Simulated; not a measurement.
Input file for the program:

Input:
```yaml
crystal:
  lattice:
    - [3.8551190439, 0.0, 0.0]
    - [0.0, 3.8551190439, 0.0]
    - [0.0, 0.0, 4.0538422519]
  atoms:
    - { symbol: Ti, position: [0.5, 0.5, 0.5724412702] }
    - { symbol: Pb, position: [0.0, 0.0, 0.1062785955] }
    - { symbol: O, position: [0.0, 0.5, 0.500147228] }
    - { symbol: O, position: [0.5, 0.0, 0.500147228] }
    - { symbol: O, position: [0.5, 0.5, 0.0111856783] }
kpoints:
  mp_grid: { grid: [6, 6, 6] }
hamiltonian:
  xc: lda
  pseudopotentials: { paw: { folder: ./paw }, kind: paw }
scf:
  occupations: { method: fixed }
phonons:
  method: dfpt
  response_accuracy: low
  qmesh: [3, 3, 3]
  interpolated_qmesh: [14, 14, 13]
  dielectric: true
  rigid_motions: translations
  temperatures: { t_max: 1000, t_step: 50 }
  qpath:
    path:
      - [[0.0, 0.0, 0.0], [0.0, 0.5, 0.0], [0.5, 0.5, 0.0], [0.0, 0.0, 0.0], [0.0, 0.0, 0.5], [0.0, 0.5, 0.5], [0.5, 0.5, 0.5], [0.0, 0.0, 0.5]]  # Γ-X-M-Γ-Z-R-A-Z
      - [[0.0, 0.5, 0.0], [0.0, 0.5, 0.5]]  # X-R
      - [[0.5, 0.5, 0.0], [0.5, 0.5, 0.5]]  # M-A
    npoints: 9
```

Output (shortened):

```
WARN phonons: the dynamical matrix that this run interpolates holds no multipole term above the dipole-dipole one, and a site of this crystal is no centre of …
Pseudopotential: Ti, paw, valence charge 12
Pseudopotential: Pb, paw, valence charge 14
Pseudopotential: O, paw, valence charge 6
Functional definition: SPW92
Crystal: 5 atoms, lattice volume = 60.248 Å³
Basis set: ecut = 420 eV, 1189 PW (Γ), exchange–correlation on 54×54×60 points (8 copies of the dense FFT grid, shifted against one another)
Bands: 27, of which v1, the nominal top of the filled ones, is band 22 counted from 1 (21 counted from 0)
Symmetry: 8 space group operations
k-points: 112 of 216 (irreducible under 1 space group operation, time reversal used)
SCF 1 converged in 12 iterations: F = -15724.644777 eV  dr2 = 6.07e-11
── the response to a field inside a basis, on 6×6×6 k-points: an SCF that follows is theirs, and a resumed run solves both again ──
Crystal: 5 atoms, lattice volume = 60.248 Å³
Bands: 23, of which v1, the nominal top of the filled ones, is band 22 counted from 1 (21 counted from 0)
k-points: 18 of 216 (time reversal used)
SCF 1 converged in 5 iterations: F = -15724.641194 eV  dr2 = 1.65e-8
WARN: field response: ε∞ stands inside a basis, on 6×6×6 points …
WARN: on the 14×14×13 q-mesh 1 entry of the irreducible table, 3.140e-3 modes per cell, the lowest at -7.27 cm⁻¹, stands at or below zero and is read as no …
SCF converged after 12 iterations
Free energy (F): -15724.644777 eV
Harris-Foulkes:  -15724.644777 eV  (|F-HF|=5.64e-11)
Internal energy: -15724.644777 eV  (E = F + TS)
E sigma→0 (E₀):  -15724.644777 eV
Fermi energy:    10.908026 eV
--- Per-component energies (eV) ---
  E_band       = -152.841844
  E_kinetic    = 1076.416472
  E_local      = -2610.060167  (includes V_loc(G=0)·N_el)
  E_nonlocal   = 534.378870
  E_hartree    = 987.999016
  E_xc         = -534.311031
  E_vxc        = -559.879969  (∫ρ·V_xc dr)
  E_paw        = -11532.205138  (= ΣΔE_a)
  E_vpaw       = -569.697454  (= ΣTr[D̂ρ^β])
  E_aug_tail   = 0.002276  (compensation charges beyond the density's cutoff)
  E_ewald      = -3647.404166
  E_core_change = 0.539091  (= ΣΔE_core)
  E_smearing   =  0.000000  (= −TS)
  E_closure    =  0.000000  (closes the sum)
  Σ components = -15724.644777   (vs F -15724.644777, Δ=0.00e0)
--- Band table (eV; the first three rows and the last of 112) ---
  k-point 0: bands = ["-45.2621", "-21.9475", "-21.8561", "-21.8561", "-7.2873", "-6.1431", "-5.8986", "-4.5167", "-4.5167", "-4.4776", "-4.3650", "-4.2543", "4.7265", "6.6408", "6.6408", "7.0152", "8.5910", "8.5910", "8.8533", "9.1696", "9.3507", "9.3507", …
  k-point 1: bands = ["-45.2619", "-21.9591", "-21.8557", "-21.8557", "-7.1861", "-6.1132", "-5.8628", "-4.5256", "-4.5256", "-4.4769", "-4.3586", "-4.2917", "4.2296", "6.6693", "6.6693", "7.3297", "8.4522", "8.4522", "8.8110", "9.0057", "9.4175", "9.4175", …
  k-point 2: bands = ["-45.2616", "-21.9823", "-21.8547", "-21.8547", "-6.9723", "-6.0495", "-5.7948", "-4.5432", "-4.5432", "-4.4754", "-4.3704", "-4.3466", "3.5733", "6.7120", "6.7120", "6.8866", "8.2587", "8.2587", "8.7302", "9.5075", "9.5075", "9.7913", …
  k-point 111: bands = ["-45.2586", "-21.9845", "-21.9303", "-21.9303", "-6.0222", "-6.0222", "-5.8304", "-4.4417", "-4.4248", "-4.0788", "-4.0120", "-4.0120", "3.7232", "5.2132", "5.2132", "5.6629", "6.3032", "6.3146", "6.5630", "10.0928", "10.0928", …
--- Phonons (Γ-DFPT): 9 representative perturbations + reference, on 112 of 216 k-points (Σ response iterations 27) ---
  ASR residual: 2.408e-4 → 0.000e0 eV/Å²; symmetrization residual: 7.529e-5 eV/Å²
  ASR residual per site (eV/Å²): 1.24e-4 1.00e-4 4.03e-5 4.03e-5 2.41e-4
  Γ frequencies (cm⁻¹): 0.00 0.00 0.00 79.18 79.18 142.74 191.09 191.09 273.60 273.60 280.62 340.64 509.92 509.92 627.12
  ε∞ (high-frequency dielectric tensor):
        7.621405     0.000000     0.000000
        0.000000     7.621405     0.000000
        0.000000     0.000000     7.069736
  ε⁰ (static dielectric tensor: ions relaxed, cell fixed):
      167.720934     0.000000     0.000000
        0.000000   167.720934     0.000000
        0.000000     0.000000    31.687798
  ε⁰ − ε∞ (ionic part):
      160.099529     0.000000     0.000000
        0.000000   160.099529     0.000000
        0.000000     0.000000    24.618062
  softest optical mode at Γ: 79.18 cm⁻¹; the repairs (sum rule, projections) moved no ω² at Γ by more than (4.83 cm⁻¹)²
  Born effective charges Z* (e; rows j = field, columns β = displacement):
    site 0:
         6.35554    0.00000    0.00000
         0.00000    6.35554    0.00000
         0.00000    0.00000    5.49360
    site 1:
         3.81002    0.00000    0.00000
         0.00000    3.81002    0.00000
         0.00000    0.00000    3.52590
    site 2:
        -5.28409    0.00000    0.00000
         0.00000   -2.66123    0.00000
         0.00000    0.00000   -2.19515
    site 3:
        -2.66123    0.00000    0.00000
         0.00000   -5.28409    0.00000
         0.00000    0.00000   -2.19515
    site 4:
        -2.22024    0.00000    0.00000
         0.00000   -2.22024    0.00000
         0.00000    0.00000   -4.62920
  Z* charge neutrality: 1.114e-2 e pre-enforcement
  solved inside a basis spanned on kpoints, on 6×6×6 k-points, its susceptibility summed on 10×10×10: ε∞ is read to err by 2.8e-2, Z* by 4.9e-2 e (field_mesh …
  optical modes at Γ without the LO–TO term, one row a degenerate level:
      ω (cm⁻¹)  modes    IR ((D/Å)²/amu)
         79.18      2            41.7030
        142.74      1             8.4528
        191.09      2            82.5449
        273.60      2             0.5820
        280.62      1             0.0000
        340.64      1            24.2998
        509.92      2            32.5080
        627.12      1            27.9763
  optical modes at Γ + LO–TO along q̂ = [1.0000, 0.0000, 0.0000]:
      ω (cm⁻¹)  modes    IR ((D/Å)²/amu)
         79.18      1            20.8515
        124.60      1             0.1373
        142.74      1             8.4528
        191.09      1            41.2725
        273.11      1             0.0113
        273.60      1             0.2910
        280.62      1             0.0000
        340.64      1            24.2998
        422.46      1             8.8744
        509.92      1            16.2540
        627.12      1            27.9763
        688.83      1            69.6459
  optical modes at Γ + LO–TO along q̂ = [0.0000, 1.0000, 0.0000]:
      ω (cm⁻¹)  modes    IR ((D/Å)²/amu)
         79.18      1            20.8515
        124.60      1             0.1373
        142.74      1             8.4528
        191.09      1            41.2725
        273.11      1             0.0113
        273.60      1             0.2910
        280.62      1             0.0000
        340.64      1            24.2998
        422.46      1             8.8744
        509.92      1            16.2540
        627.12      1            27.9763
        688.83      1            69.6459
  optical modes at Γ + LO–TO along q̂ = [0.0000, 0.0000, 1.0000]:
      ω (cm⁻¹)  modes    IR ((D/Å)²/amu)
         79.18      2            41.7030
        187.10      1             0.9190
        191.09      2            82.5449
        273.60      2             0.5820
        280.62      1             0.0000
        445.24      1             8.6720
        509.92      2            32.5080
        774.95      1            51.1380
  non-analytic LO–TO correction: the dipole-dipole term of the run's Born effective charges and high-frequency dielectric tensor (where they are solved with …
--- Phonons (arbitrary-q DFPT): 6 irreducible q on the 3×3×3 mesh ---
  q = [0.0000, 0.0000, 0.0000] (star 1, of the zone-centre solve; hermiticity 6.20e-6, symmetrization 1.82e-6):  0.00 0.00 0.00 79.18 79.18 142.74 191.09 191.09 273.60 273.60 280.62 340.64 509.92 509.92 627.12
  q = [0.0000, 0.0000, 0.3333] (star 2, 9 solved perturbations in 756 linear systems a pass and spin channel, the states on 96 of 216 k-point pairs; hermiticity 3.94e-6, symmetrization 9.72e-14): 46.52 46.52 98.74 145.68 145.68 194.53 194.53 212.68 280.56 …
  q = [0.0000, 0.3333, 0.0000] (star 4, 15 solved perturbations on 96 of 216 k-point pairs; hermiticity 5.72e-6, symmetrization 4.35e-11): 51.20 64.50 98.03 138.80 163.89 232.97 251.79 275.26 300.68 304.28 335.52 477.30 489.76 605.18 711.23
  q = [0.0000, 0.3333, 0.3333] (star 8, 15 solved perturbations on 144 of 216 k-point pairs; hermiticity 6.75e-6, symmetrization 6.14e-15): 55.26 58.52 79.94 150.92 158.81 215.73 266.71 270.78 309.54 329.02 365.97 437.34 477.07 605.48 792.24
  q = [0.3333, 0.3333, 0.0000] (star 4, 9 solved perturbations in 1116 linear systems a pass and spin channel, the states on 144 of 216 k-point pairs; hermiticity 5.35e-6, symmetrization 4.74e-11): 56.92 68.34 74.84 155.09 205.85 230.80 246.28 295.37 318.31 …
  q = [0.3333, 0.3333, 0.3333] (star 8, 9 solved perturbations in 1674 linear systems a pass and spin channel, the states on 216 of 216 k-point pairs; hermiticity 2.97e-6, symmetrization 1.60e-13): 65.42 65.95 76.50 158.88 159.07 180.75 253.84 325.85 344.14 …
  sum rule: each row above includes the acoustic sum rule's correction from the zone centre's row sums; it moved no ω² by more than (2.02 cm⁻¹)²
  mesh force constants: q→R imaginary residual 1.75e-16; ASR residual 2.408e-4 → 0.000e0 eV/Å²; symmetrization residual 1.066e-14 eV/Å²
  interpolated dispersion: 85 rows × 15 modes
  density of states and harmonic sums: on the 14×14×13 q-mesh, interpolated from the force constants of a 3×3×3 supercell (with the dipole–dipole term)
  largest difference from the sums on the solved wave vectors: F 2.52e-2 eV, S 3.46e-5 and C_V 9.02e-6 eV/K
  zero-point energy: 0.283679 eV/cell   skipped modes (ω ≤ 0): 4, of them read as no rigid motion or as one in doubt …
```

Cost: roughly 20 core-minutes on shared cores.

Space group P4mm. The LDA relaxation kept the symmetry of its start. No spin polarisation was allowed. Spin–orbit coupling is left out wherever it is not named.

Potentials: the earlier of the program's two PAW sets. The files were generated under PBE; for other functionals the program regenerates the frozen cores, and for LDA and PBEsol the local potential too.

The program is a plane-wave DFT code.
